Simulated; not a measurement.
## Two inputs for CsPb2Br5

Cell: a Materials Project structure (computed, not necessarily an observed phase), atoms as given.

```
CELL_PARAMETERS angstrom
-4.26861 4.26861 7.79295
4.26861 -4.26861 7.79295
4.26861 4.26861 -7.79295
ATOMIC_POSITIONS crystal
Cs 0.75000 0.75000 0.00000
Cs 0.25000 0.25000 0.00000
Pb 0.66742 0.83258 0.50000
Pb 0.33258 0.16742 0.50000
Pb 0.83258 0.33258 0.16516
Pb 0.16742 0.66742 0.83484
Br 0.50000 0.50000 0.00000
Br 0.00000 0.00000 0.00000
Br 0.71988 0.52739 0.50000
Br 0.28012 0.47261 0.50000
Br 0.02739 0.21988 0.50000
Br 0.97261 0.78012 0.50000
Br 0.52739 0.02739 0.80750
Br 0.47261 0.97261 0.19250
Br 0.21988 0.71988 0.19250
Br 0.78012 0.28012 0.80750
```

Atom numbers follow the list; atoms alike are taken as one site, whose name carries the number of the first.

Reference run. Computed with an electronic-structure code: DFT, PBE, plane waves and PAW, scalar-relativistic, 420 eV cutoff, Γ-centred 5×5×5 k-points, Fermi–Dirac smearing 0.02 eV.

(1) The input is changed as follows: `scf.convergence.dr2_threshold`: not typed → 1e-11; `scf.lower_state_search`: not typed → light; `kpoints.mp_grid.grid`: [5, 5, 5] → [2, 2, 2]. What happens to V_zz (10²¹ V/m²) and η?

Results:

(1) 

```
site  atom  V_zz reference  η reference  V_zz changed  η changed
  Cs     1           -0.38         0.00         -0.25       0.00
  Pb     3           15.78         0.69         15.97       0.68
 Br7     7          -18.32         0.00        -18.21       0.00
 Br9     9            9.64         0.49          9.67       0.49
```

The largest change of V_zz is on Pb, from 15.78 to 15.97. In per cent, |V_zz| changes by +1 on Pb, -1 to 0 on Br (all sites that start above 0.5). SCF iterations: 6 and 10. In the changed run the k-mesh is coarser than the standard one, so its values aren't converged ones.

On the reference run: Spin–orbit coupling is left out, which by the program's warning shifts gradients at and beside heavy atoms such as Pb by some per cent, and by up to a factor of two.

Run times: of two timed runs behind this (inputs of 16 atoms), the shorter took 27 s of wall time and the longer 2 min, on one thread of Arm Neoverse V1. Launch command: `dft run input.yaml --threads 1 --pin off --max-ram 2560MiB --backend cpu --events-out ev --progress --plain --runs-dir out`. The hosts were shared with other jobs. The program was a development build.
